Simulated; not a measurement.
Relaxed Ca3SnO (anti-perovskite):

```
CELL_PARAMETERS angstrom
      9.41156     0.00000     0.00000
      0.00000     4.70578     0.00000
      0.00000     0.00000     4.70578
ATOMIC_POSITIONS crystal
  Ca 0.25000 0.00000 0.50000
  Ca 0.75000 0.00000 0.50000
  Ca 0.00000 0.50000 0.50000
  Ca 0.50000 0.50000 0.50000
  Ca 0.25000 0.50000 0.00000
  Ca 0.75000 0.50000 0.00000
  Sn 0.00000 0.00000 0.00000
  Sn 0.50000 0.00000 0.00000
  O  0.25000 0.50000 0.50000
  O  0.75000 0.50000 0.50000
```

The atoms are displaced by Q × the pattern below (from a DFPT mode at X = (0.5, 0.0, 0.0), largest move 1; Q in Å), at fixed cell. (q is in reciprocal vectors of the primitive cell; the cell shown is doubled to hold the pattern.)

```
atom       x      y      z
----  ------  -----  -----
Ca1   -1.000  0.000  0.000
Ca2    1.000  0.000  0.000
Ca5   -1.000  0.000  0.000
Ca6    1.000  0.000  0.000
O9    -0.732  0.000  0.000
O10    0.732  0.000  0.000
```

Atoms not listed stay in place.

Method: LDA (plane waves to 420 eV, PAW, scalar-relativistic). k mesh 5×10×10 (Γ-centred), Fermi-Dirac smearing 0.05 eV. E stands for the smeared free energy. Compression counts positive. With partly filled bands, energies and forces of such displacements shift with the k mesh and the smearing. At this level the bands of Ca3SnO touch or barely overlap. Ca3SnO was relaxed with its symmetry unable to fall. ΔE is measured from the undisplaced structure.

| Q (Å) | ΔE (meV/cell) | P (GPa) | −dE/dQ from forces (eV/Å) |
|---|---|---|---|
| -0.180 | 394 | 0.8 | 4.422 |
| -0.150 | 273 | 0.6 | 3.661 |
| -0.120 | 174 | 0.4 | 2.913 |
| -0.090 | 98 | 0.2 | 2.176 |
| -0.060 | 43 | 0.1 | 1.446 |
| -0.030 | 11 | 0.0 | 0.722 |
| 0.000 | 0 | 0.0 | 0.000 |
| 0.030 | 11 | 0.0 | -0.722 |
| 0.060 | 43 | 0.1 | -1.446 |
| 0.090 | 98 | 0.2 | -2.176 |
| 0.120 | 174 | 0.4 | -2.913 |
| 0.150 | 273 | 0.6 | -3.661 |
| 0.180 | 394 | 0.8 | -4.422 |

Derived quantities:

| Quantity | Value |
|---|---|
| Energy at Q = 0.180 Å | 394 meV/cell |
| Space group of the distorted cell | P4/mmm (No. 123), lowered from Pm-3m |
| Symmetry of the curve | even: the same for both signs |
| Shape of the curve | a single well with its minimum at or next to zero displacement |
| Harmonic wavenumber from the curvature (finite differences) | 192 cm⁻¹ |
| Wavenumber by perturbation theory (DFPT, on another k mesh) | 192 cm⁻¹ |

(A displaced cell: forces are minus the slopes of the energy, force constants its curvatures, and phonons follow from these.)
